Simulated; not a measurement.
Monolayer Y2NO2 (M2XT2 MXene (mixed sites)-type, P3m1 in the vacuum cell, 5 atoms) under equal strain ε along x and y, atoms relaxed, plane-wave PAW r²SCAN+D4. Strained cells keep size and symmetry, so buckling is not allowed; words on stability below refer to the unstrained layer.

```json
[
 {"ε (%)": "-4", "tension xx (N/m)": "-11.47", "gap on the k-mesh (eV)": "1.03"},
 {"ε (%)": "-2", "tension xx (N/m)": "-5.45", "gap on the k-mesh (eV)": "1.26"},
 {"ε (%)": "0", "tension xx (N/m)": "0.00", "gap on the k-mesh (eV)": "1.45"},
 {"ε (%)": "2", "tension xx (N/m)": "4.83", "gap on the k-mesh (eV)": "1.60"},
 {"ε (%)": "4", "tension xx (N/m)": "?", "gap on the k-mesh (eV)": "?"}
]
```

### Question
Fit the shown tensions and predict the withheld one.

### Answer
A parabola gives σ = -0.01 + 256.9ε + (-744)ε² N/m, whose slope estimates C11 + C12. At ε = 0.04 that is 9.08 N/m. The run itself gave 9.02 N/m.

### Question
Do the same for the gap, with a straight line.

### Answer
E_g = 1.43 + (9.50)ε eV gives 1.81 eV. The run gave 1.66 eV, so a line does not hold over the range.

The layer was typed in or built on a layer type; whether it exists free-standing was not checked. Symmetry was held in the r²SCAN+D4 relaxation; whether a distortion lowers the energy is not shown. Magnetic state: ferromagnetic, chosen from 2 collinear starts compared on coarse meshes (ties went to the first, and starts can fall back to one state), not a proven ground state. Other orbital occupations within this spin state were not tried. No Hubbard U is applied. Scalar-relativistic: spin–orbit coupling is off unless named, which matters more the heavier the elements.

Potentials: the later of the program's two PAW sets.
